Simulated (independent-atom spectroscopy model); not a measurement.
X-ray reflectivity of BN / Bi₂Se₃ / GaAs / Au / MgO

Simulated: specular X-ray reflectivity by Parratt recursion with Névot-Croce roughness and Henke factors; no beam divergence or background; θ is the grazing angle of incidence, not 2θ. Photon energy 8047.8 eV; layers from the top.

| layer | density (g/cm³) | thickness (nm) | roughness of its top (nm) |
| --- | --- | --- | --- |
| BN | 1.82 | 1.94 | 0.28 |
| Bi₂Se₃ | 6.57 | 33.9 | 0.55 |
| GaAs | 5.3 | 30.2 | 0.96 |
| Au | 17.59 | 9.46 | 0.16 |
| MgO | 3.58 | substrate | 0.86 |

(θ (°), log₁₀ R): (0.060, -0.01), (0.070, -0.01), (0.080, -0.01), (0.090, -0.02), (0.100, -0.02), (0.110, -0.02), (0.120, -0.02), (0.130, -0.02), (0.140, -0.03), (0.150, -0.03), (0.160, -0.03), (0.170, -0.03), (0.180, -0.04), (0.190, -0.04), (0.200, -0.04), (0.210, -0.05), (0.220, -0.05), (0.230, -0.06), (0.240, -0.07), (0.250, -0.07), (0.260, -0.08), (0.270, -0.09), (0.280, -0.10), (0.290, -0.12), (0.300, -0.14), (0.310, -0.18), (0.320, -0.24), (0.330, -0.31), (0.340, -0.53), (0.350, -0.65), (0.360, -0.62), (0.370, -1.27), (0.380, -0.86), (0.390, -0.59), (0.400, -0.86), (0.410, -2.61), (0.420, -0.98), (0.430, -0.68), (0.440, -0.82), (0.450, -1.47), (0.460, -1.11), (0.470, -0.71), (0.480, -0.69), (0.490, -0.92), (0.500, -1.27), (0.510, -1.01), (0.520, -0.79), (0.530, -0.81), (0.540, -1.05), (0.550, -1.34), (0.560, -1.13), (0.570, -0.94), (0.580, -0.96), (0.590, -1.19), (0.600, -1.55), (0.610, -1.55), (0.620, -1.35), (0.630, -1.35), (0.640, -1.57), (0.650, -2.10)

The reflectivity stays below one half from 0.33° on. Away from its ends the grid shows 7 minima deeper than 0.02 in log₁₀ R, and log₁₀ R is -2.1 at 0.65°.
